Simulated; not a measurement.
## SnP₅ and its competing phases

Theory: DFT PBE, scalar-relativistic, plane waves, PAW. Settings: cutoff 420 eV, Γ-centred meshes spaced at most about 0.3 Å⁻¹, and about 0.25 Å⁻¹ or finer for metals (2π included), Gaussian smearing. No spin polarisation.

The zero of energy is the elements' standard structures at the same level; no fitted shifts are applied. The references include grey tin and black phosphorus.

These are static total energies at zero pressure. In SnP5 P4/mmm an odd number of electrons in the primitive cell allows no gap without spin; a larger cell or a magnetic state could open one. The reference form of P is held partly by dispersion forces, which this level lacks.

The competitors are the elements and 3 reference phases of this chemical system (from databases or known types: Sn4P3, SnP, SnP3), relaxed at the same level; other known phases may be missing.

The candidate was reached from: random cell.

```yaml
crystal:
  lattice:
    - [3.95071, 0.00000, 0.00000]
    - [0.00000, 3.95071, 0.00000]
    - [0.00000, 0.00000, 7.68582]
  atoms:
    - { symbol: Sn, position: [0.00000, 0.00000, 0.50000] }
    - { symbol: P, position: [0.50000, 0.50000, 0.81038] }
    - { symbol: P, position: [0.50000, 0.50000, 0.18962] }
    - { symbol: P, position: [0.50000, 0.50000, 0.50000] }
    - { symbol: P, position: [0.00000, 0.50000, 0.00000] }
    - { symbol: P, position: [0.50000, 0.00000, 0.00000] }
```

Task: Is it stable, and against what?

Result: Not stable. Its formation energy is 0.474 eV/atom. The lowest competing mixture at this composition is this:

```tsv
phase	space group	source	share of atoms	ΔE_f (eV/atom)
P	-	element	0.3333	-0.0005
SnP3	R-3m (No. 166)	COD	0.6667	-0.040
```

The lowest database cell of P (-0.0005) lies slightly below the reference, hence the non-zero entry.

The mixture lies at -0.027 eV/atom, and the candidate lies 0.50 eV/atom above it. The candidate matches no cell in the subsets of the Crystallography Open Database and the Materials Project at hand. The margin is far too high for a likely synthesis. It holds P–P bonds in all directions (shortest 2.39 Å).
